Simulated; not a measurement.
Wires are cut from relaxed bulk GaSb (P6_3mc, not its usual structure, 29.97 Å³/atom, gap on the mesh 0.00 eV); atoms and period are relaxed, and energies count from that bulk. Caps count from half an H2 molecule.

Method: DFT PBE, scalar-relativistic, plane waves, PAW.

Cutoff 420 eV, Gaussian smearing of 0.05 eV, energies at zero smearing, symmetry of each start kept, no spin polarisation.

```
                                         start atoms k mesh excess energy (eV per host atom) line energy (eV/Å) period (Å) gap on the mesh (eV) highest filled level or Fermi level under vacuum (eV)
 [001] wire, 6 host atoms a period with H caps     16   1×1×8                             0.623               0.507       7.375                  3.38                                                   5.99
[001] wire, 12 host atoms a period with H caps     28   1×1×8                             0.506               0.832       7.306                  2.58                                                   5.61
[001] wire, 14 host atoms a period with H caps     28   1×1×8                             0.395               0.761       7.255                  2.44                                                   5.47
```

Spin-orbit coupling is left out, which matters for the bands of heavy elements.

Each run keeps its start's symmetry and one magnetic start, so lower states can exist.

Run times: 4 timed runs behind this (PBE cell relaxation; inputs of 4 to 28 atoms) took 2 to 13 min of wall time each, on 1 to 4 threads of various Arm Neoverse and Intel Xeon processors. Launch command of the longest: `dft run input.yaml --threads 4 --pin off --max-ram 11264MiB --backend cpu --events-out ev --progress --plain --runs-dir out`. The machines were shared, so the times are rough. The program was a development build.
